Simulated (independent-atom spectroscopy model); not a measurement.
Peak areas are calculated for a homogeneous solid (computed cross sections, dipole angular factors, TPP-2M paths, tabulated binding energies of the elements, no chemical shifts). The TPP-2M gap parameter is set to 0, which shortens the paths if the solid is an insulator. At this photon energy non-dipole terms are ignored and TPP-2M is extrapolated. Listed are full shells bound by more than 14 eV, with kinetic energy above 150 eV and area above 1 % of the strongest (a doublet is listed only if both partners pass the cuts on binding and kinetic energy, and then whole if its stronger partner passes 1 %); Auger lines and the 2s levels of N, O and F are left out, and shallow levels are bands in real solids. Conditions: photon energy 5414.7 eV, 45° between source and analyser; density 3.973 g/cm³.

Q: Which composition gives this spectrum?

| binding energy (eV) | relative intensity |
| --- | --- |
| 14.2 | 2.5 |
| 15.9 | 2.0 |
| 29.9 | 3.7 |
| 38.0 | 2.2 |
| 64.2 | 2.2 |
| 111.5 | 2.5 |
| 211.5 | 23.0 |
| 220.0 | 16.7 |
| 380.7 | 26.0 |
| 438.2 | 14.4 |
| 538.0 | 11.5 |
| 1662.0 | 100.0 |
| 1716.0 | 71.9 |
| 2107.0 | 83.3 |
| 2365.0 | 41.5 |
| 2601.0 | 26.9 |

In this model the signal per atom, relative to the largest, is 1.00 for the peak at 1662.0, 0.00196 for the peak at 111.5.

A. Hf₂Be₁₇
B. HfBe₂
C. HfBe₁₃
D. HfBe₅

A: C. Assignments: 14.2 Hf 4f7/2, 15.9 Hf 4f5/2, 29.9 Hf 5p3/2, 38.0 Hf 5p1/2, 64.2 Hf 5s, 111.5 Be 1s, 211.5 Hf 4d5/2, 220.0 Hf 4d3/2, 380.7 Hf 4p3/2, 438.2 Hf 4p1/2, 538.0 Hf 4s, 1662.0 Hf 3d5/2, 1716.0 Hf 3d3/2, 2107.0 Hf 3p3/2, 2365.0 Hf 3p1/2, 2601.0 Hf 3s. Intensity over signal per atom gives Hf 100.0/1.00 ≈ 100, Be 2.5/0.00196 ≈ 1300, in the ratio 1 : 13.
